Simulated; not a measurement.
Calculated with an electronic-structure code: YMnFe$_{2}$O$_{5}$, settings compared

The command:

```bash
dft run input.yaml --threads 1 --pin off --max-ram 2560MiB --backend cpu --events-out ev --progress --plain --runs-dir out
```

Input:

```yaml
crystal:
  lattice:
    - [3.631375, 0.0, 0.0]
    - [0.0, 3.617853, 0.0]
    - [0.0, 0.0, 6.98994]
  atoms:
    - { symbol: "Y", position: [0.0, 0.0, 0.5] }
    - { symbol: Mn, position: [0.0, 0.0, 0.0] }
    - { symbol: Fe, position: [0.5, 0.5, 0.26414] }
    - { symbol: Fe, position: [0.5, 0.5, 0.73586] }
    - { symbol: O, position: [0.5, 0.5, 0.0] }
    - { symbol: O, position: [0.5, 0.0, 0.314] }
    - { symbol: O, position: [0.5, 0.0, 0.686] }
    - { symbol: O, position: [0.0, 0.5, 0.3125] }
    - { symbol: O, position: [0.0, 0.5, 0.6875] }
  symmetry: { tolerance: 0.0003 }
kpoints:
  mp_grid: { grid: [5, 5, 3], shift: [0, 0, 0] }
magnetization:
  spin_polarized: false
scf:
  occupations: { method: fermi_dirac }
hamiltonian:
  pseudopotentials: { kind: paw }
  xc: pbesol
basis:
  ecutwfc: 420
output:
  forces: true
  stress: true
  eigenvalues: true
  write_density: true
  write_potential: true
  elf: true
  volumetric_format: npy
```

Origin of the cell: a known structure type with other elements, at an estimated volume, so it need not be a known compound.

The smearing width isn't typed, so it takes its default of 0.1 eV.

Output of this run (shortened):

```
Pseudopotentials: kind: paw
Pseudopotential: Y, paw, valence charge 11, recommended cutoff 420 eV (normal), Y.paw
Pseudopotential: Mn, paw, valence charge 15, recommended cutoff 420 eV (normal), Mn.paw
Pseudopotential: Fe, paw, valence charge 16, recommended cutoff 420 eV (normal), Fe.paw
Pseudopotential: O, paw, valence charge 6, recommended cutoff 420 eV (normal), O.paw
Functional definition: PBEsol
  exchange = pbesol_x
  correlation = pbesol_c
Crystal: 9 atoms, lattice volume = 91.832 Å³
Basis set: ecut = 420 eV, 1783 PW (Γ), exchange–correlation on 50×50×96 points (8 copies of the dense FFT grid, shifted against one another)
Bands: 53, of which v1, the nominal top of the filled ones, is band 44 counted from 1 (43 counted from 0)
Symmetry: 8 space group operations
Space group: Pmmm (ITA 47), of the structure as read, at distance tolerance 1.4e-3 Å
k-points: 18 of 75
[… 12 lines left out …]
Initial density: superposition of atomic densities (neutral atoms: chi_scale 0, normalization atom), corrected by the library's trained network
Functional: x = pbesol(κ = 0.804, μ = 0.123457), c = pbesol(β = 0.046)
SCF iter   1: F=—  HF=-19362.938955 eV  Δρ=9.50e-2  dr2=1.13e1
SCF iter   2: F=—  HF=-19362.785975 eV  Δρ=3.52e-2  dr2=1.64e0
SCF iter   3: F=—  HF=-19362.767827 eV  Δρ=1.03e-2  dr2=1.25e-1
SCF iter   4: F=—  HF=-19362.767269 eV  Δρ=6.50e-3  dr2=1.26e-2
SCF iter   5: F=—  HF=-19362.765748 eV  Δρ=2.26e-3  dr2=2.20e-3
[… 3 lines left out …]
SCF iter   9: F=—  HF=-19362.765817 eV  Δρ=1.07e-4  dr2=1.35e-5
SCF iter  10: F=—  HF=-19362.765815 eV  Δρ=2.66e-5  dr2=2.18e-6
SCF iter  11: F=—  HF=-19362.765815 eV  Δρ=2.06e-5  dr2=7.40e-7
SCF iter  12: F=—  HF=-19362.765815 eV  Δρ=2.01e-5  dr2=1.04e-7
SCF iter  13: F=-19362.765815 eV  HF=-19362.765815 eV  Δρ=4.11e-6  dr2=1.14e-8
SCF 1 converged in 13 iterations: F = -19362.765815 eV  dr2 = 1.14e-8
SCF converged after 13 iterations
Free energy (F): -19362.765815 eV
Harris-Foulkes:  -19362.765815 eV  (|F-HF|=5.58e-9)
Internal energy: -19362.038704 eV  (E = F + TS)
E sigma→0 (E₀):  -19362.402260 eV
Entropy (-TS):   -0.727111 eV (-80.790 meV/atom)
Fermi energy:    13.751007 eV
--- Per-component energies (eV) ---
  E_band       = -798.719978
  E_kinetic    = 2197.627029
  E_local      = -9058.444271  (includes V_loc(G=0)·N_el)
  E_nonlocal   = 988.355256
  E_hartree    = 3658.375332
  E_xc         = -882.907537
  E_vxc        = -1113.644396  (∫ρ·V_xc dr)
  E_paw        = -7477.757300  (= ΣΔE_a)
  E_vpaw       = -1129.371549  (= ΣTr[D̂ρ^β])
  E_aug_tail   = 0.013452  (compensation charges beyond the density's cutoff)
  E_ewald      = -8788.153931
  E_core_change = 0.853266  (= ΣΔE_core)
  E_smearing   = -0.727111  (= −TS)
  Σ components = -19362.765815   (vs F -19362.765815, Δ=0.00e0)
--- Forces (eV/Å), atoms counted from 1 ---
  atom   1  Y      0.000000     0.000000     0.000000
  atom   2  Mn    -0.000000     0.000000     0.000000
[… 2 lines left out …]
  atom   5  O      0.000000     0.000000    -0.000000
  atom   6  O      0.000000     0.000000    -1.115272
  atom   7  O     -0.000000     0.000000     1.115272
  atom   8  O     -0.000000     0.000000    -1.117673
  atom   9  O      0.000000     0.000000     1.117673
  max |Σ_I F_I| component: 0.0 eV/Å
--- Stress (GPa, compression-positive) ---
        7.888686       0.000000       0.000000
        0.000000       7.971290       0.000000
        0.000000       0.000000      10.564360
  P = ⅓ Tr σ = 8.8081 GPa (88.081 kbar)
```

The same input was run again with these changes:

1. `hamiltonian.hubbard` default → { sites: [{ species: Mn, l: d, u_eff: 4.0 }], double_counting: fll }
2. `scf.mixing.algorithm` default → broyden; `scf.mixing.beta` default → 0.9; `scf.mixing.ndim` default → 4; `basis.xc_grid` default → 1; `scf.mixing.preconditioner` default → local_kerker
3. `kpoints.mp_grid.shift` [0, 0, 0] → [0.5, 0.5, 0.5]; typed moments: none
4. `scf.NELM` default → 400; `scf.max_iter` default → 80

```json
{"run": "base", "end": "converged", "SCF iterations": "13", "P (GPa)": "8.81", "max force component (eV/Å)": "1.118", "moment (μB)": "–", "ΔE(σ→0) (meV/atom)": "0"}
{"run": "1", "end": "converged", "SCF iterations": "46", "P (GPa)": "10.48", "max force component (eV/Å)": "1.269", "moment (μB)": "–", "ΔE(σ→0) (meV/atom)": "–"}
{"run": "2", "end": "converged", "SCF iterations": "17", "P (GPa)": "8.81", "max force component (eV/Å)": "1.117", "moment (μB)": "–", "ΔE(σ→0) (meV/atom)": "0.05"}
{"run": "3", "end": "converged", "SCF iterations": "12", "P (GPa)": "8.73", "max force component (eV/Å)": "1.282", "moment (μB)": "–", "ΔE(σ→0) (meV/atom)": "-5.27"}
{"run": "4", "end": "input refused", "SCF iterations": "0", "P (GPa)": "–", "max force component (eV/Å)": "–", "moment (μB)": "–", "ΔE(σ→0) (meV/atom)": "–"}
```

Energies are compared only where functional, datasets, charge and starting cell are the same.

Caveats of the base run: no spin polarisation, so a magnetic state may lie lower; the k mesh is coarse if the cell is a metal.

Time of the base run: 8.1 s on 1 thread of Intel(R) Xeon(R) CPU @ 2.80GHz (Skylake/Cascade Lake), with other jobs on the host, peak memory 0.48 GiB, from the program's own first density.
